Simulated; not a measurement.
Task: Free-standing sheets of As, P-4m2 layer and ISi, capped honeycomb (chair)-type layer are relaxed with r²SCAN+D4 in a plane-wave PAW code, and their levels computed with HSE06. Aligned at the vacuum level, what band offsets and what type of junction result?

Result: As: VBM -5.39, CBM -4.83 eV; ISi: VBM -5.17, CBM -3.75 eV. Valence offset 0.22 eV (ISi higher), conduction offset 1.08 eV (As lower): type II (staggered).

Natural alignment of Kohn–Sham levels: no interface dipole, strain or quasiparticle shift.

All cells were relaxed under the symmetry of their starts (and spin orders); stability against distortions was not tested throughout. Spin–orbit coupling is left out wherever it is not named. Constructed layers (a layer type filled with these elements): As, P-4m2 layer; ISi, capped honeycomb (chair)-type layer.

Potentials: the later of the program's two PAW sets.

Edges and masses are those of Kohn–Sham bands, whose gap is no quasiparticle gap.
